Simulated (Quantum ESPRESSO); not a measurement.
**How field gradients follow strain in CaC₂ (I4/mmm)**

```
CaC2
1.0
   -1.93430     1.93430     3.20211
    1.93430    -1.93430     3.20211
    1.93430     1.93430    -3.20211
Ca C
1 2
Direct
  0.00000   0.00000   0.00000
  0.59835   0.59835   0.00000
  0.40165   0.40165   0.00000
```
The cell was made here from a computed Materials Project entry: atoms relaxed in the unchanged cell (PBE without dispersion, pw.x of a modified build of Quantum ESPRESSO, symmetry kept). The parent is CaC2 in I4/mmm; whether this form has been observed was not checked. Stability against distortions was not tested.

The last row's change in full: strained by +2 % along the unique axis and by -1 % across it, atoms relaxed (PBE, pw.x of Quantum ESPRESSO); the other rows go along the same path.

Method: field gradients by a PBE PAW density (pw.x of Quantum ESPRESSO, JTH datasets) with the all-electron reconstruction of Petrilli and co-workers, 20 Ha, k-mesh 8×8×8 through Γ. Values are those of the named site's first atom. Cores are frozen. Against all-electron runs on small test molecules, this scheme's |Vzz| missed by +9 % on C. Ca had no test against all-electron runs. Static lattice: thermal averaging is not included.

```csv
axial strain (%),Vzz Ca (a.u.),Vzz C (a.u.)
-2,-0.593,-0.795
0,-0.421,-0.786
+2,-0.263,-0.779
```
